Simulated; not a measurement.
SrO:
```yaml
crystal:
  lattice:
    - [0.00000, 2.53217, 2.53217]
    - [2.53217, 0.00000, 2.53217]
    - [2.53217, 2.53217, 0.00000]
  atoms:
    - { symbol: Sr, position: [0.00000, 0.00000, 0.00000] }
    - { symbol: O, position: [0.50000, 0.50000, 0.50000] }
```

Tensor components refer to the Cartesian frame of this cell.

Task: Give the high-frequency dielectric tensor and the Born effective charge tensors of the independent atoms from DFPT, DFT-LDA with PAW potentials.

Result: 
ε∞:
```
3.87  0.00  0.00
0.00  3.87  0.00
0.00  0.00  3.87
```
Z* of atom 1 (Sr), rows: field, columns: displacement, in e:
```
2.47  0.00  0.00
0.00  2.47  0.00
0.00  0.00  2.47
```
Z* of atom 2 (O), rows: field, columns: displacement, in e:
```
-2.47   0.00   0.00
 0.00  -2.47   0.00
 0.00   0.00  -2.47
```

Space group Fm-3m (rock salt). The LDA relaxation kept the symmetry of its start; phonons on a q-mesh show no instability. Spin–orbit coupling is left out wherever it is not named.

Potentials: the later of the program's two PAW sets.
